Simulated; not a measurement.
HfCl4:
```xyz
10
Lattice="6.1246 0.0000 0.0000 0.0000 7.1350 0.0000 -1.9704 0.0000 5.7099" Properties=species:S:1:pos:R:3 pbc="T T T"
Hf     1.5845     4.7540     4.2824
Hf     2.5697     2.3809     1.4275
Cl     0.6403     2.7782     2.8805
Cl     3.5139     4.3568     2.8293
Cl     2.5287     2.7782     5.6843
Cl     1.6255     4.3568     0.0256
Cl     1.4395     0.9239     0.0706
Cl     2.7147     6.2110     5.6393
Cl     3.6999     0.9239     2.7844
Cl     0.4543     6.2110     2.9255
```

This is the LDA-relaxed structure. Cartesian axes are those of the cell as given.

### Question
All from the unnamed program at the LDA level (PAW), unless another level is named. Predict the Born charges (a third of the trace).

### Answer
Hf +4.03, Cl -1.08 to -0.93 e.

### Question
Predict the electronic dielectric constant ε∞ (DFPT).

### Answer
3.44 (xx), 3.62 (yy), 3.89 (zz).

### Question
Give the static dielectric constant ε0 (ions relaxed, cell fixed).

### Answer
4.55 (xx), 5.12 (yy), 9.00 (zz).

Space group P2/c. The workflow started from a Materials Project entry (that database holds measured and hypothetical structures alike); the Crystallography Open Database files this formula in space group No. 13, but the cells were not matched. Its standing as an ambient phase is unchecked. Symmetry was held in the LDA relaxation; phonons on a q-mesh show no instability. The run is not spin-polarised. A crystal of weakly bound chains computed without a dispersion correction: the cell and the soft elastic constants depend strongly on that. Spin–orbit coupling is left out wherever it is not named.

Potentials: the earlier of the program's two PAW sets. The files were generated under PBE; for other functionals the program regenerates the frozen cores, and for LDA and PBEsol the local potential too.
